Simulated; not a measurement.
Input:

Input:
```yaml
crystal:
  lattice:
    - [0.0, 2.8269742456, 2.8269742456]
    - [2.8269742456, 0.0, 2.8269742456]
    - [2.8269742456, 2.8269742456, 0.0]
  atoms:
    - { symbol: Ge, position: [0.5, 0.5, 0.5] }
    - { symbol: Ge, position: [0.75, 0.75, 0.75] }
kpoints:
  mp_grid: { grid: [9, 9, 9] }
  band_path:
    path:
      - [[0.0, 0.0, 0.0], [0.5, 0.0, 0.5], [0.625, 0.25, 0.625]]  # Γ-X-U
      - [[0.375, 0.375, 0.75], [0.0, 0.0, 0.0], [0.5, 0.5, 0.5], [0.5, 0.25, 0.75], [0.5, 0.0, 0.5]]  # K-Γ-L-W-X
      - [VBM, CBM]
    npoints: 18
hamiltonian:
  xc: r2scan
  dispersion: d4
  pseudopotentials: { paw: { folder: ./paw }, kind: paw }
scf:
  n_extra_bands: 8
  convergence: { dr2_threshold: 0.0000000001 }
  occupations: { method: fixed }
checkpoint: { write: static.run }
output:
  forces: true
  stress: true
  eigenvalues: true
  cutoff_correction: 700 eV
  dos:
    e_range: [-15.0, 12.0]
    de: 0.05
    nscf_kmesh: { grid: [13, 13, 13] }
    projected: { site_lists: { cell: [Ge] } }
```

Output (shortened):

```
Pseudopotential: Ge, paw, valence charge 14
Functional definition: r2SCAN
Crystal: 2 atoms, lattice volume = 45.185 Å³
Basis set: ecut = 500 eV, 1139 PW (Γ), exchange–correlation on 120×120×120 points (64 copies of the dense FFT grid, shifted against one another)
Bands: 22, of which v1, the nominal top of the filled ones, is band 14 counted from 1 (13 counted from 0)
Symmetry: 48 space group operations
Space group: Fd-3m (ITA 227), of the structure as read, at distance tolerance 3.6e-5 Å
k-points: 35 of 729
iter 1 solved again at ethr=1.73e-3 eV; its pass at ethr=3.10e-3 eV (dr2=4.85e-1 eV) is discarded
SCF iter   1: F=—  HF=-8605.978340 eV  |F-HF|=—  |Δ(HF+E_count)|=         —  Δρ=3.78e-2  dr2=4.86e-1  dr2_τ=4.71e-3  ethr=1.73e-3  ⟨swp⟩=1.0  Hψ=4087  notcnv=0  defer=140
preconditioner: auto → none
SCF iter   2: F=—  HF=-8606.020516 eV  |F-HF|=—  |Δ(HF+E_count)|=   4.22e-2  Δρ=1.92e-2  dr2=1.03e-1  dr2_τ=6.89e-4  ethr=1.73e-3  ⟨swp⟩=2.1  Hψ=736  notcnv=0  defer=203
SCF iter   3: F=—  HF=-8606.052092 eV  |F-HF|=—  |Δ(HF+E_count)|=   3.16e-2  Δρ=3.07e-3  dr2=1.80e-3  dr2_τ=3.50e-5  ethr=3.69e-4  ⟨swp⟩=3.1  Hψ=1223  notcnv=0  defer=203
SCF iter   4: F=—  HF=-8606.050256 eV  |F-HF|=—  |Δ(HF+E_count)|=   1.84e-3  Δρ=6.53e-4  dr2=7.00e-5  dr2_τ=9.68e-7  ethr=6.45e-6  ⟨swp⟩=2.6  Hψ=1248  notcnv=0  defer=204
SCF iter   5: F=—  HF=-8606.050293 eV  |F-HF|=—  |Δ(HF+E_count)|=   3.65e-5  Δρ=1.25e-4  dr2=2.99e-6  dr2_τ=5.15e-8  ethr=2.50e-7  ⟨swp⟩=2.0  Hψ=1137  notcnv=0  defer=201
SCF iter   6: F=—  HF=-8606.050292 eV  |F-HF|=—  |Δ(HF+E_count)|=   3.32e-7  Δρ=3.79e-6  dr2=1.30e-9  dr2_τ=7.87e-11  ethr=1.07e-8  ⟨swp⟩=2.0  Hψ=1248  notcnv=0  defer=119
SCF iter   7: F=—  HF=-8606.050292 eV  |F-HF|=—  |Δ(HF+E_count)|=   4.78e-9  Δρ=7.67e-7  dr2=6.86e-11  dr2_τ=3.05e-12  ethr=1.00e-12  ⟨swp⟩=11.2  Hψ=4477  notcnv=0
SCF iter   8: F=-8606.050292 eV  HF=-8606.050292 eV  |F-HF|=3.64e-12  |Δ(HF+E_count)|=  2.18e-10  Δρ=8.41e-8  dr2=1.01e-12  dr2_τ=7.54e-14  ethr=1.00e-12  ⟨swp⟩=4.1  Hψ=2064  notcnv=0
SCF 1 converged in 8 iterations: F = -8606.050292 eV  dr2 = 1.01e-12
NSCF: frozen V_eff on 16 k-points
NSCF: frozen V_eff on 16 k-points
NSCF: frozen V_eff on 16 k-points
NSCF: frozen V_eff on 13 k-points
NSCF: frozen V_eff on 5 k-points
NSCF: frozen V_eff on 16 k-points
NSCF: frozen V_eff on 9 k-points
NSCF: frozen V_eff on 5 k-points
NSCF: frozen V_eff on 8 k-points
NSCF: frozen V_eff on 6 k-points
NSCF: frozen V_eff on 2 k-points
NSCF: frozen V_eff on 6 k-points
NSCF: frozen V_eff on 4 k-points
NSCF: frozen V_eff on 6 k-points
NSCF: frozen V_eff on 4 k-points
NSCF: frozen V_eff on 6 k-points
NSCF: frozen V_eff on 4 k-points
NSCF: frozen V_eff on 129 k-points
NSCF: frozen V_eff on 84 k-points
SCF converged after 8 iterations
Free energy (F): -8606.050292 eV
Harris-Foulkes:  -8606.050292 eV  (|F-HF|=3.64e-12)
Internal energy: -8606.050292 eV  (E = F + TS)
E sigma→0 (E₀):  -8606.050292 eV
Estimated correction to a cutoff of 700 eV: -0.001989 eV
Fermi energy:    8.373554 eV
--- Per-component energies (eV) ---
  E_band       = -318.234849
  E_kinetic    = 185.146350
  E_local      = -4499.568447  (includes V_loc(G=0)·N_el)
  E_nonlocal   = 436.834383
  E_hartree    = 2147.545194
  E_xc         = -131.865503
  E_vxc        = -136.823082  (∫ρ·V_xc dr)
  E_paw        = -4052.771266  (= ΣΔE_a)
  E_vpaw       = -606.071888  (= ΣTr[D̂ρ^β])
  E_aug_tail   = -0.000008  (compensation charges beyond the density's cutoff)
  E_vtau       = 7.157473  (kinetic-family band-sum trace: ∫τ·v_τ [+ j·A + Jᵃ·Aᵃ] dr)
  E_ewald      = -2688.974708
  E_disp       = -0.224767  (pairwise vdW)
  E_core_change = -2.171521  (= ΣΔE_core)
  E_smearing   =  0.000000  (= −TS)
  E_closure    =  0.000000  (closes the sum)
  Σ components = -8606.050292   (vs F -8606.050292, Δ=0.00e0)
  [band-id]    e_kinetic+e_local+e_nonlocal+2·e_hartree+e_vxc+e_vpaw+e_augmentation_tail+e_vtau = -318.234831   (vs E_band -318.234849, Δ=1.80e-5)
--- Forces (eV/Å), atoms counted from 1 ---
  atom   1  Ge     0.00000000     0.00000000     0.00000000
  atom   2  Ge     0.00000000     0.00000000     0.00000000
  max |Σ_I F_I| component: 9.25e-17 eV/Å
--- Stress (GPa, compression-positive) ---
        0.002154       0.000000       0.000000
        0.000000       0.002154       0.000000
        0.000000       0.000000       0.002154
  P = ⅓ Tr σ = 0.0022 GPa (0.022 kbar)
--- Band table (eV; the first three rows and the last of 35) ---
  k-point 0: bands = ["-17.0615", "-17.0615", "-17.0615", "-17.0224", "-17.0224", "-16.8012", "-16.8012", "-16.8012", "-16.7823", "-16.7823", "-4.9382", "8.3736", "8.3736", "8.3736", "8.8356", "11.1019", "11.1019", "11.1019", "15.4670", "18.2795", "18.2795", "19.9114"]
  k-point 1: bands = ["-17.0687", "-17.0687", "-17.0594", "-17.0124", "-17.0124", "-16.8104", "-16.8104", "-16.8036", "-16.7747", "-16.7747", "-4.7798", "6.3336", "8.0837", "8.0837", "9.7192", "11.4908", "11.4908", "11.9520", "16.2180", "17.5195", "17.5195", "19.2656"]
  k-point 2: bands = ["-17.0787", "-17.0787", "-17.0540", "-16.9956", "-16.9956", "-16.8230", "-16.8230", "-16.8099", "-16.7653", "-16.7653", "-4.3163", "4.0723", "7.5637", "7.5637", "9.4406", "12.1347", "12.1347", "13.9660", "17.0877", "17.1052", "17.1052", "19.5023"]
  k-point 34: bands = ["-17.1126", "-17.1082", "-16.9819", "-16.9435", "-16.9255", "-16.8909", "-16.8895", "-16.8579", "-16.7327", "-16.7285", "-1.3360", "-0.1482", "4.0987", "4.7400", "12.5222", "12.6120", "13.1561", "15.0052", "18.8185", "20.2857", "21.9233", "22.9972"]
```

Cost: roughly 22 core-seconds on shared cores.

Symmetry was held in the r²SCAN+D4 relaxation. Scalar-relativistic: spin–orbit coupling is off unless named, which matters more the heavier the elements.

Potentials: the earlier of the program's two PAW sets. The files were generated under PBE; for other functionals the program regenerates the frozen cores, and for LDA and PBEsol the local potential too.

The program is a plane-wave DFT code.
